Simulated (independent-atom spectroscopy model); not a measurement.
# Electron mean free paths of BaP₃

Material: BaP₃, density 3.789 g/cm³ (from a DFT-relaxed cell). Computed with TPP-2M (inelastic) and free-atom Dirac partial waves (elastic, transport); the effective attenuation length for overlayers is L = λ(1 − 0.738 ω) with albedo ω = λ/(λ + λ_tr). The TPP-2M gap parameter is set to 0, which shortens the paths if the solid is an insulator. Both formulas are extrapolated above 2 keV.

TPP-2M valence count per formula unit: 17; free-electron plasmon energy 15.2 eV.

```csv
energy (eV),inelastic λ (nm),elastic (nm),transport (nm),albedo,attenuation length (nm)
300,0.973,0.614,2.49,0.281,0.772
500,1.38,0.806,4.17,0.249,1.13
586,1.55,0.883,4.99,0.237,1.28
1400,3.02,1.49,14.5,0.172,2.64
1570,3.31,1.60,16.9,0.164,2.91
5000,8.54,3.49,88.0,0.088,7.98
8000,12.7,4.91,181,0.065,12.1
10000,15.3,5.77,256,0.057,14.7
```
